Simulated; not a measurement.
HfSiO4:
```cif
data_Hf2O8Si2
_chemical_formula_sum 'Hf2 Si2 O8'
_space_group_name_H-M_alt 'P 1'
_space_group_IT_number 1
_cell_length_a 5.52914
_cell_length_b 5.52914
_cell_length_c 5.52914
_cell_angle_alpha 106.927
_cell_angle_beta 106.927
_cell_angle_gamma 114.688
loop_
_space_group_symop_operation_xyz
  'x, y, z'
loop_
_atom_site_label
_atom_site_type_symbol
_atom_site_fract_x
_atom_site_fract_y
_atom_site_fract_z
_atom_site_occupancy
Hf1 Hf 0.00000 0.00000 0.00000 1
Hf2 Hf 0.75000 0.25000 0.50000 1
Si1 Si 0.25000 0.75000 0.50000 1
Si2 Si 0.50000 0.50000 0.00000 1
O1 O 0.13331 0.31810 0.81522 1
O2 O 0.06810 0.75288 0.68478 1
O3 O 0.50288 0.31810 0.18478 1
O4 O 0.06810 0.38331 0.31522 1
O5 O 0.61669 0.93190 0.68478 1
O6 O 0.68190 0.86669 0.18478 1
O7 O 0.24712 0.93190 0.31522 1
O8 O 0.68190 0.49712 0.81522 1
```

This is the PBEsol-relaxed structure.

Task: All from the unnamed program at the PBEsol level (PAW), unless another level is named. Predict the band gap.

Result: 5.37 eV (indirect).

Task: Predict the formation energy from the elements (no fitted shifts).

Result: -3.20 eV/atom.

Task: Give the HSE06 gap on the PBEsol cell.

Result: 7.29 eV.

Task: Next, the weight of the conduction-edge state by species (Voronoi cells)?

Result: Hf 59 %, O 34 %, Si 6 %.

Task: Give the weight of the valence-edge state by species (Voronoi cells).

Result: O 98 %.

Space group I4_1/amd. Symmetry was held in the PBEsol relaxation. No spin polarisation was allowed. The references are the lowest solids computed at this level, not always the standard phases (solids in place of the gases). Spin–orbit coupling is left out wherever it is not named.

Potentials: the earlier of the program's two PAW sets. The files were generated under PBE; for other functionals the program regenerates the frozen cores, and for LDA and PBEsol the local potential too.
